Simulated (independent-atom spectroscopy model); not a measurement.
Calculated for a thin film: kinematic factor at the mean atomic weight, Rutherford cross section in the laboratory frame with L'Ecuyer screening, area = atoms × cross section. Energy loss, isotope splitting and nuclear resonances are left out, resolution is ideal, and atoms about as light as the ion give no peak. Conditions: 2.3 MeV ⁴He ions, scattering angle 160°.

Q: Which composition gives this spectrum?

```
energy (keV)  relative intensity
        1765                22.5
        1857                58.9
        2060               100.0
```

In this model the signal per atom, relative to the largest, is 0.225 for the peak at 1765, 0.295 for the peak at 1857, 1.00 for the peak at 2060.

A. Pr₃NiGe₂
B. PrNiGe₃
C. Pr₂Ni₃Ge₅
D. PrNiGe₂

A: D. Assignments: 1765 Ni, 1857 Ge, 2060 Pr. Intensity over signal per atom gives Ni 22.5/0.225 ≈ 100, Ge 58.9/0.295 ≈ 200, Pr 100.0/1.00 ≈ 100, in the ratio 1 : 2 : 1.
